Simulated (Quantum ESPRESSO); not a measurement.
**Mg in CaHBr: quadrupolar couplings**

Host, cell and atoms relaxed with PBE and no dispersion term (field gradients by the PAW reconstruction of the field gradient on a scalar-relativistic PBE ground state (a modified build of Quantum ESPRESSO, JTH datasets), 30 Ha, k-mesh 6×6×3 through Γ):

| site | site symmetry | Vzz (a.u.) | η_Q | ∣C_Q∣ (MHz) |
|---|---|---|---|---|
| Ca (atoms 1, 2) | 4mm | 0.139 | 0.00 | 1.33 (⁴³Ca) |
| H (atoms 3, 4) | -4m2 | under 0.02 | – | under 0.013 (²H) |
| Br (atoms 5, 6) | 4mm | -0.407 | 0.00 | 29.9 (⁷⁹Br) |

Its cell: a = b = 3.832 Å, c = 9.280 Å, α = β = γ = 90.00°.

Changed cell (atom 1 is the new one; 30 Ha, k-mesh 6×6×3 through Γ):

```
CaMgBr2H2
1.0
    3.64875     0.00000     0.00000
    0.00000     3.64875     0.00000
    0.00000     0.00000     9.20775
Mg Ca H Br
1 1 2 2
Direct
  0.00000   0.50000   0.12719
  0.50000   0.00000   0.86552
  0.50000   0.50000   0.00886
  0.00000   0.00000   0.00886
  0.00000   0.50000   0.70749
  0.50000   0.00000   0.28209
```
The cell was made here from a computed Materials Project entry: one of 2 Ca replaced by Mg, cell and atoms relaxed (PBE without dispersion, pw.x of Quantum ESPRESSO, symmetry kept). The parent is CaHBr in P4/nmm; whether this form has been observed was not checked. The swapped cell is a model, not a known phase. Stability against distortions was not tested. The layers lie 3.9 Å apart; this gap hangs on dispersion, and neither it nor the stacking was checked against the measured crystal.

Quadrupole moments taken as inputs (sizes, barn, from the tables of PySCF and pymatgen): ⁴³Ca 0.0408, ²H 0.00286, ⁷⁹Br 0.313, ²⁵Mg 0.199.

Convention: |Vzz| is the largest principal value, η_Q = (Vxx − Vyy)/Vzz, |C_Q| = |eQVzz/h|. Cores are frozen. Against all-electron runs on small test molecules, this scheme's |Vzz| missed by −5 % on Br. Mg, Ca had no test against all-electron runs. The structure is static (0 K, no zero-point motion).

What do the sites of the changed cell show?


| site | distance to atom 1 (Å) | Vzz (a.u.) | η_Q | ∣C_Q∣ (MHz) |
|---|---|---|---|---|
| Mg (atom 1) | – | 0.058 | 0.00 | 2.71 |
| Ca (atom 2) | 3.53 | 0.128 | 0.00 | 1.23 |
| H (atoms 3, 4) | 2.12 | under 0.02 | – | under 0.013 |
| Br1 (atom 5) | 3.86 | under 0.02 | – | under 1.5 |
| Br2 (atom 6) | 2.95 | -0.707 | 0.00 | 52.0 |
The swap repeats in every cell, so this is an ordered compound and not a dilute impurity.
